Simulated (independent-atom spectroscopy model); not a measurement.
Calculated by the mixture rule from the Elam, Ravel and Sieber tables (narrow beam).

Q: What fraction of a narrow beam of 150 keV photons passes 2.4 mm of CsTh₂Te₆ (density 6.394 g/cm³)?

A: The formula mass is 1363 g/mol (xraylib weights).

```csv
element,atoms,mass fraction,μ/ρ (cm²/g),product
Cs,1,0.0975,0.7590,0.07404
Th,2,0.3405,2.472,0.8419
Te,6,0.5619,0.6494,0.3649
```

The sum is μ/ρ = 1.281 cm²/g, so μ = 8.189 cm⁻¹ and the transmission is exp(−μt) = 0.140.
